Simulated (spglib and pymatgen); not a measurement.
# Ge₃N₄ structure problem

Space group P6₃/m (No. 176); a = 8.051 Å, b = 8.051 Å, c = 3.084 Å, α = 90.00°, β = 90.00°, γ = 120.00°

| atom | site | symmetry | x | y | z |
|---|---|---|---|---|---|
| Ge | 6h | m.. | 0.2355 | 0.4063 | 0.2500 |
| N | 2c | -6.. | 0.3333 | 0.6667 | 0.2500 |
| N | 6h | m.. | 0.3304 | 0.0273 | 0.2500 |

Task: Which lines does a powder of this crystal give with Mo Kα radiation (λ = 0.71073 Å)?

Result: Simulated powder pattern, Mo Kα, λ = 0.71073 Å (kinematic, ideal powder, no thermal factors, no anomalous dispersion; the 30 strongest lines at most, above 1 %, up to 2θ = 45°):

```tsv
2θ (°)	I/Imax (%)	hkl
5.84	17	(1 0 -1 0)
10.13	21	(1 1 -2 0)
11.70	55	(2 0 -2 0)
14.48	76	(1 0 -1 1)
15.50	100	(2 1 -3 0)+(1 2 -3 0)
17.70	63	(2 0 -2 1)
20.34	7.5	(2 2 -4 0)
21.18	9.7	(1 3 -4 0)+(3 1 -4 0)
22.08	49	(3 0 -3 1)
24.34	7.4	(2 2 -4 1)
25.06	14	(1 3 -4 1)+(3 1 -4 1)
25.67	15	(2 3 -5 0)+(3 2 -5 0)
26.65	14	(0002)
27.01	14	(1 4 -5 0)+(4 1 -5 0)
28.99	45	(2 3 -5 1)+(3 2 -5 1)
29.20	8.2	(2 0 -2 2)
29.53	8.4	(5 0 -5 0)
30.19	26	(4 1 -5 1)+(1 4 -5 1)
30.71	5.1	(3 3 -6 0)
30.98	28	(2 1 -3 2)+(1 2 -3 2)
34.11	5.2	(2 4 -6 1)+(4 2 -6 1)
35.67	9.8	(5 1 -6 1)+(1 5 -6 1)
36.12	5.7	(4 3 -7 0)+(3 4 -7 0)
37.34	8.4	(2 3 -5 2)+(3 2 -5 2)
38.31	8.4	(1 4 -5 2)+(4 1 -5 2)
40.19	5.9	(5 0 -5 2)
41.41	12	(1 6 -7 1)+(6 1 -7 1)
42.26	4.4	(2 0 -2 3)
43.61	6.0	(4 4 -8 1)
44.42	4.8	(3 0 -3 3)
```

Structure: Materials Project mp-13852, relaxed with DFT. (spglib and pymatgen; tolerance 0.01 Å.)
